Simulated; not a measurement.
PaGe₃ (AuCu3-type structure)

Method: r²SCAN, scalar-relativistic; collinear spin; PAW, 500 eV, Γ-centred 8×8×8 mesh, 0.05 eV Gaussian smearing. The datasets are the program's generated set soft_2.

```yaml
crystal:
  lattice:
    - [4.25333, 0.00000, 0.00000]
    - [0.00000, 4.25333, 0.00000]
    - [0.00000, 0.00000, 4.25333]
  atoms:
    - { symbol: Pa, position: [0.00000, 0.00000, 0.00000] }
    - { symbol: Ge, position: [0.00000, 0.50000, 0.50000] }
    - { symbol: Ge, position: [0.50000, 0.50000, 0.00000] }
    - { symbol: Ge, position: [0.50000, 0.00000, 0.50000] }
```

The cell came from substitution into a structure type; whether the compound takes it is for experiment to say.

Magnetic state: non-magnetic, site spin moments none.

Cell and atoms are those of this level's equilibrium.

The cell has space group Pm-3m (read at 0.01 Å). In it the stress is 0.00, 0.00, 0.00, 0.00, 0.00, 0.00 GPa and the largest force component 0.000 eV/Å. Each change below starts from this cell, without further relaxation. Stress is in GPa, positive in compression, in the order xx, yy, zz, yz, xz, xy; energies are counted from the cell above and are free energies with the smearing's entropy, which match forces and stress in a metal.

Task: What happens when atom 3 (Ge) is moved by 0.05 Å along z?

Result: The energy changes by 3.5 meV per cell, and the force on it along the shift is -0.139 eV/Å (−F/u = 2.78 eV/Å²). Stress: 0.02, 0.02, 0.02, 0.00, 0.00, 0.00.
| atom | Fx (eV/Å) | Fy | Fz |
| --- | --- | --- | --- |
| Pa1 | 0.000 | 0.000 | 0.017 |
| Ge2 | 0.000 | 0.000 | 0.061 |
| Ge3 | 0.000 | 0.000 | -0.139 |
| Ge4 | 0.000 | 0.000 | 0.061 |
In a harmonic crystal the energy would rise by −½F·u = ½ × 2.78 × 0.05² eV = 3.5 meV, which matches.

Task: A single strain component, atoms carried along, gave the stress 0.03, 0.03, 0.00, 0.00, 0.00, 0.86. Which component, and about how large?

Result: An engineering strain of -1 % in xy; the energy changes by 2.1 meV per cell.

Task: All atoms and the cell are disturbed at random:
```xyz
4
Lattice="4.2160 -0.0071 -0.0123 -0.0071 4.2266 -0.0008 -0.0123 -0.0008 4.2777" Properties=species:S:1:pos:R:3 pbc="T T T"
Pa    0.0959    0.0860   -0.0125
Ge    0.0708    1.7228    2.2107
Ge    2.0257    2.2235   -0.0684
Ge    2.0041    0.1864    2.1347
```
Give the energy change, the stress and the forces.

Result: 1229.3 meV per cell; stress 7.83, 8.33, 11.72, -1.84, 0.44, -2.20 GPa.
```
atom  Fx (eV/Å)      Fy      Fz
 Pa1     -1.919  -2.440   0.917
 Ge2     -0.922   3.909  -1.023
 Ge3      1.160  -0.222   0.262
 Ge4      1.682  -1.247  -0.156
```

These numbers lack spin–orbit coupling. The run wasn't fully tested for a lower electronic state. The starting moments died out; a magnetic state reached from other starts isn't excluded.

Cost: 4 timed runs behind this (inputs of 4 atoms) took 22 s to 3.5 min of wall time each, on 4 threads (processor not recorded). The program was a development build.
